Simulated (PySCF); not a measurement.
A molecule has these computed properties:

| Property | Result |
|---|---|
| orbital gap (M06-2X/def2-TZVP, PySCF; gas phase, geometry r2SCAN-D4/def2-SVP) | 8.08 eV |
| highest occupied level (M06-2X/def2-TZVP, PySCF; gas phase, geometry r2SCAN-D4/def2-SVP) | -7.53 eV |
| orbital gap (ωB97X/def2-TZVP, PySCF; gas phase, geometry r2SCAN-D4/def2-SVP) | 10.33 eV |
| highest occupied level (PBE/def2-TZVP, PySCF; gas phase, geometry r2SCAN-D4/def2-SVP) | -5.35 eV |
| orbital gap (PBE/def2-TZVP, PySCF; gas phase, geometry r2SCAN-D4/def2-SVP) | 4.23 eV |
| highest occupied level (ωB97X/def2-TZVP, PySCF; gas phase, geometry r2SCAN-D4/def2-SVP) | -8.53 eV |

Question: To which candidate do these values belong?
(A) C3H10InN (SMILES CC[N](C)[InH2])
(B) C3H7BO2 (SMILES CB1OC[C@H]1O)
(C) C7H8O (SMILES COc1ccccc1)
(D) C4H7NSi (SMILES C/C(C#N)=C/[SiH3])

Answer: C, C7H8O (SMILES COc1ccccc1). The others differ: C4H7NSi (SMILES C/C(C#N)=C/[SiH3]) has highest occupied level -6.95 eV (PBE/def2-TZVP, PySCF; gas phase, geometry PBE0-D3(BJ)/def2-SVP) and highest occupied level -10.30 eV (ωB97X/def2-TZVP, PySCF; gas phase, geometry PBE0-D3(BJ)/def2-SVP); C3H7BO2 (SMILES CB1OC[C@H]1O) has orbital gap 5.13 eV (PBE/def2-TZVP, PySCF; gas phase, geometry B3LYP-D3(BJ)/def2-SVP) and highest occupied level -6.16 eV (PBE/def2-TZVP, PySCF; gas phase, geometry B3LYP-D3(BJ)/def2-SVP); C3H10InN (SMILES CC[N](C)[InH2]) has orbital gap 2.89 eV (PBE/def2-TZVP, PySCF; gas phase, geometry B3LYP-D3(BJ)/def2-SVP) and orbital gap 8.61 eV (ωB97X/def2-TZVP, PySCF; gas phase, geometry B3LYP-D3(BJ)/def2-SVP).
